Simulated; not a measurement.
The cell below belongs to a search over invented structures; it isn't taken from experiment.

Input and command of a plane-wave DFT calculation:

```yaml
crystal:
  lattice:
    - [2.79064836, 0.0, 0.0]
    - [0.0, 5.37097056, 0.0]
    - [0.0, 0.0, 2.93118469]
  atoms:
    - { symbol: Ho, position: [0.0, 0.0, 0.0] }
    - { symbol: As, position: [0.0, 0.5, 0.75] }
basis:
  ecutwfc: 690
kpoints:
  mp_grid: { grid: [7, 4, 7] }
hamiltonian:
  xc: pbe
  pseudopotentials:
    kind: paw
    paw: { Ho: "pseudopotentials/pbe/nc/lanthanide_3plus/Ho.nc.paw" }
scf:
  occupations: { method: gaussian, width: 0.2 }
  lower_state_search: "off"
output:
  forces: true
  stress: true
  eigenvalues: true
relax:
  adjacent_minimum: "off"
  f_tol: 0.08
  max_steps: 16
  cell: { stress_tol: 0.8 }
```

```bash
dft run input.yaml --threads 1 --pin off --max-ram 2816MiB --backend cpu --events-out ev --progress --plain --runs-dir out
```

Processor: Arm Neoverse V2, 1 thread, on a host shared with other jobs.

Q: How long does it run, and how much memory does it take?

A: About 2.1 min, peak memory 0.41 GiB. It solves 17 bands at 48 k points (after reduction by symmetry) with about 2275 plane waves (on the last cell), in 89 SCF iterations over 13 ionic steps.

With its 4f electrons in the core of a norm-conserving potential, the lanthanide is trivalent by construction, without f bands, f moments or other valences.
